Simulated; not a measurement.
RuW (rock salt), relaxed and computed with several functionals (plane waves, PAW).

```json
[
 {"functional": "PBE", "a (Å)": "5.131", "ΔH_f (eV/atom)": "0.97", "B₀ by P(V) fit (GPa)": "233"},
 {"functional": "r²SCAN", "a (Å)": "5.100", "ΔH_f (eV/atom)": "1.00", "B₀ by P(V) fit (GPa)": "248"},
 {"functional": "PBEsol", "a (Å)": "[?]", "ΔH_f (eV/atom)": "[?]", "B₀ by P(V) fit (GPa)": "[?]"}
]
```

Problem. Fill in the missing entries.

Solution. 
- PBEsol, a (Å): 5.075
- PBEsol, ΔH_f (eV/atom): 1.03
- PBEsol, B₀ by P(V) fit (GPa): 254

Typed or built starts, not in the databases checked: RuW, rock salt. Unstable at this level: RuW, rock salt with r²SCAN; RuW, rock salt with PBEsol. All cells were relaxed under the symmetry of their starts (and spin orders); stability against distortions was not tested throughout. Rows with no word on spin ran without spin polarisation. Scalar-relativistic: spin–orbit coupling is off unless named, which matters more the heavier the elements.

Potentials: the earlier of the program's two PAW sets. The files were generated under PBE; for other functionals the program regenerates the frozen cores, and for LDA and PBEsol the local potential too.

The program is a plane-wave DFT code.

Formation energies count from the lowest solids of the elements computed at the same level, not from gases.
